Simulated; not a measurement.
**Question.** Each is relaxed and computed with r²SCAN (plane waves, PAW). Which is the only one with a gap?
A. LuBRh3, cubic perovskite
B. LuF3, P-3c1 (Lu on 6f, F on 2a, F on 4d, F on 12g)
C. LuAs, rock salt
D. Lu3SnC, anti-perovskite

**Answer.** B, LuF3, P-3c1 (Lu on 6f, F on 2a, F on 4d, F on 12g). LuF3: gap 8.66 eV; Lu3SnC: metal; LuAs: metal; LuBRh3: metal. Standing as an ambient phase not checked: LuF3, P-3c1 (Lu on 6f, F on 2a, F on 4d, F on 12g); Lu3SnC, anti-perovskite; LuAs, rock salt; LuBRh3, cubic perovskite. All cells were relaxed under the symmetry of their starts (and spin orders); stability against distortions was not tested throughout. Rows with no word on spin ran without spin polarisation. Scalar-relativistic: spin–orbit coupling is off unless named, which matters more the heavier the elements.

Potentials: the later of the program's two PAW sets.
